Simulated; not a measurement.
A starting guess for AlAs:

```
CELL_PARAMETERS angstrom
      3.06095     0.00000     0.00000
      0.00000     3.06095     0.00000
      0.00000     0.00000     3.06095
ATOMIC_POSITIONS crystal
  Al 0.00000 0.00000 0.00000
  As 0.50000 0.50000 0.50000
```

What pressure does PBE in a plane-wave PAW code find here?

25.7 GPa.

Cell and atoms are relaxed under the start's symmetry. What changes?

The volume grows by 23.8 % and the energy changes by -226 meV/atom; space group Pm-3m. Structure at the end of this first relaxation, on a coarse k-mesh:
```
CELL_PARAMETERS angstrom
      3.28646     0.00000     0.00000
      0.00000     3.28646     0.00000
      0.00000     0.00000     3.28646
ATOMIC_POSITIONS crystal
  Al 0.00000 0.00000 0.00000
  As 0.50000 0.50000 0.50000
```

A made-up cell: these elements were put on the sites of a structure type; neither database checked (COD, Materials Project) lists it. It is not the phase usual at ambient conditions (space group No. 216). The PBE relaxation kept the symmetry of its start; whether a distortion lowers the energy is not shown.

Potentials: the later of the program's two PAW sets.
